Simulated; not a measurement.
SnS (rock salt, Fm-3m) at seven volumes, PBE in a plane-wave PAW code, scaled uniformly. One row is withheld.

| V (Å³/atom) | P (GPa) |
|---|---|
| 22.709 | 6.38 |
| 23.458 | 3.98 |
| 24.207 | 1.92 |
| 24.955 | 0.16 |
| 25.704 | ? |
| 26.453 | -2.67 |
| 27.201 | -3.78 |

Fit the shown pressures and predict the withheld one.

P = (3/2)B₀(x^(7/2) − x^(5/2))[1 + (3/4)(B′ − 4)(x − 1)] with x = (V₀/V)^(2/3). Least squares on the six rows gives V₀ = 25.028 Å³/atom, B₀ = 53.8 GPa, B′ = 4.07. At V = 25.704, x = 0.9824 and P = -1.36 GPa. The run itself gave -1.36 GPa.

The workflow started from an entry of the Crystallography Open Database (COD), which files this formula under 3 space groups. It is not the phase usual at ambient conditions (space group No. 62). The cell keeps a stress of up to 0.2 GPa. Symmetry was held in the PBE relaxation; whether a distortion lowers the energy is not shown. Scalar-relativistic: spin–orbit coupling is off unless named, which matters more the heavier the elements.

Potentials: the later of the program's two PAW sets.
